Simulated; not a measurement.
SiO2:
```yaml
crystal:
  lattice:
    - [2.82133, 0.00000, 0.00000]
    - [0.00000, 2.82133, 0.00000]
    - [0.00000, 0.00000, 8.60539]
  atoms:
    - { symbol: Si, position: [0.00000, 0.00000, 0.00000] }
    - { symbol: Si, position: [0.50000, 0.50000, 0.50000] }
    - { symbol: O, position: [0.00000, 0.50000, 0.09925] }
    - { symbol: O, position: [0.00000, 0.50000, 0.59925] }
    - { symbol: O, position: [0.50000, 0.00000, 0.40075] }
    - { symbol: O, position: [0.50000, 0.00000, 0.90075] }
```

Relaxed with PBEsol.

Question: Give the optical modes at the zone centre with their infrared activity from DFPT, PBEsol in a plane-wave PAW code.

Answer: Transverse frequencies, without the LO–TO term; a row sums one degenerate level.

```
ω (cm⁻¹)  degeneracy  IR ((D/Å)²/amu)     activity  symmetry
--------  ----------  ---------------  -----------  --------
48                 1             0.00  IR-inactive       B1g
50                 2             0.00  IR-inactive        Eg
377                2            18.53           IR        Eu
379                2             0.00  IR-inactive        Eg
599                1             0.00  IR-inactive       B2u
603                1             0.00  IR-inactive       A1g
824                1            11.70           IR       A2u
904                2            70.57           IR        Eu
906                2             0.00  IR-inactive        Eg
914                1             0.00  IR-inactive       B1g
```

Question: How high does the top mode go among those that the LO–TO term moves?

Answer: 1112 cm⁻¹ for q along x, 1112 cm⁻¹ for q along y, 914 cm⁻¹ for q along z.

Space group P4_2/nmc. The cell is a constructed one: a structure type filled with these elements; neither database checked (COD, Materials Project) lists it. It is not the phase usual at ambient conditions (space group No. 92, 152, 154). The PBEsol relaxation kept the symmetry of its start; phonons on a q-mesh show no instability.

Potentials: the earlier of the program's two PAW sets. The files were generated under PBE; for other functionals the program regenerates the frozen cores, and for LDA and PBEsol the local potential too.
